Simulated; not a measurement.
A bilayer cut from bulk CdI$_{2}$ (CdI2 type), in the bulk's stacking and in-plane cell, with 15 Å of vacuum. The upper layer (atoms 4 to 6) slides over the lower.

```
CELL_PARAMETERS angstrom
      4.24201     0.00000     0.00000
      2.12100     3.67369     0.00000
      0.00000     0.00000    25.28522
ATOMIC_POSITIONS crystal
  I  0.66667 0.66667 0.29568
  Cd 0.00000 0.00000 0.36449
  I  0.33333 0.33333 0.43304
  I  0.66667 0.66667 0.56696
  Cd 0.00000 0.00000 0.63551
  I  0.33333 0.33333 0.70432
```

In-plane vectors a = (4.242, 0.000) Å, b = (2.121, 3.674) Å, area 15.58 Å². The shift is s times the vector a + b (length 7.347 Å), so s = 1 restores the start. Atoms relax along the normal only. γ = [E(shift) − E(0)] / area.

All values below come from PBE-D3(BJ) (plane waves to 420 eV, PAW, scalar-relativistic). k mesh 9×9×1 (Γ-centred), Fermi-Dirac smearing 0.05 eV. E is the zero-smearing estimate. Forces were relaxed to 0.02 eV/Å only, which leaves the soft interlayer gap uncertain by some hundredths of an Å. CdI2 was relaxed with its symmetry unable to fall. Spin-orbit coupling is left out, though I is heavy. The zero of γ is zero shift.

```json
[
 {"shift (Å)": "0.000", "γ (mJ/m²)": "0", "gap between the layers (Å)": "3.39"},
 {"shift (Å)": "0.612", "γ (mJ/m²)": "11", "gap between the layers (Å)": "3.48"},
 {"shift (Å)": "1.225", "γ (mJ/m²)": "20", "gap between the layers (Å)": "3.53"},
 {"shift (Å)": "1.837", "γ (mJ/m²)": "14", "gap between the layers (Å)": "3.51"},
 {"shift (Å)": "2.449", "γ (mJ/m²)": "5", "gap between the layers (Å)": "3.44"},
 {"shift (Å)": "3.061", "γ (mJ/m²)": "23", "gap between the layers (Å)": "3.58"},
 {"shift (Å)": "3.674", "γ (mJ/m²)": "___", "gap between the layers (Å)": "3.83"},
 {"shift (Å)": "4.286", "γ (mJ/m²)": "___", "gap between the layers (Å)": "4.06"},
 {"shift (Å)": "4.898", "γ (mJ/m²)": "___", "gap between the layers (Å)": "4.12"},
 {"shift (Å)": "5.511", "γ (mJ/m²)": "___", "gap between the layers (Å)": "4.06"},
 {"shift (Å)": "6.123", "γ (mJ/m²)": "___", "gap between the layers (Å)": "3.82"},
 {"shift (Å)": "6.735", "γ (mJ/m²)": "20", "gap between the layers (Å)": "3.54"}
]
```

**Question.** Some entries are withheld; supply them.

**Answer.** 
- 3.674, γ (mJ/m²): 54
- 4.286, γ (mJ/m²): 72
- 4.898, γ (mJ/m²): 77
- 5.511, γ (mJ/m²): 72
- 6.123, γ (mJ/m²): 53

(The slope of γ gives the shear force per area between the displaced halves; near zero shift its curvature is an elastic stiffness.)
